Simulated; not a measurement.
PtS (P4_2/mmc), relaxed with LDA (plane waves, PAW): a = b = 3.446 Å, c = 6.046 Å, α = β = γ = 90.00°.

```
Item                             Value
-------------------------------  -----
gap (eV)                          0.56
ΔH_f (eV/atom)                   -0.49
B₀ by P(V) fit (GPa)               146
electron conductivity mass (mₑ)    1.1
```

The same phase is relaxed and computed with r²SCAN in the same code. What are the cell and these values now?

a = b = 3.4956 Å, c = 6.1112 Å, α = β = γ = 90.00°.

gap (eV): 0.79
ΔH_f (eV/atom): -0.55
B₀ by P(V) fit (GPa): 135
electron conductivity mass (mₑ): 1.1

Standing as an ambient phase not checked: PtS, P4_2/mmc (Pt on 2c, S on 2e). All cells were relaxed under the symmetry of their starts (and spin orders); stability against distortions was not tested throughout. Rows with no word on spin ran without spin polarisation. Scalar-relativistic: spin–orbit coupling is off unless named, which matters more the heavier the elements.

Potentials: the later of the program's two PAW sets.

The program is a plane-wave DFT code.

Formation energies count from the lowest solids of the elements computed at the same level, not from gases.
